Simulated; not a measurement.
Data:

LaGa2:
```
LaGa2
1.0
    4.33232     0.00000     0.00000
   -2.16616     3.75190     0.00000
    0.00000     0.00000     4.45946
La Ga
1 2
Direct
  0.00000   0.00000   0.00000
  0.33333   0.66667   0.50000
  0.66667   0.33333   0.50000
```

This is the PBE-relaxed structure.

Question: All from plane-wave PAW PBE, unless another level is named. Predict the formation energy from the elements (no fitted shifts).

Answer: -0.70 eV/atom.

Question: And the density of states at the Fermi level?

Answer: 0.54 states/eV per atom (mean over ±0.08 eV).

Space group P6/mmm. The first step of the workflow began from a Materials Project structure, measured or hypothetical; the Crystallography Open Database files this formula in space group No. 191, but the cells were not matched. Its standing as an ambient phase is unchecked. The cell was relaxed with PBE under the symmetry of its start; its stability against distortions is not shown here. The references are the lowest solids computed at this level, not always the standard phases. Scalar-relativistic: spin–orbit coupling is off unless named, which matters more the heavier the elements.

Potentials: the later of the program's two PAW sets.
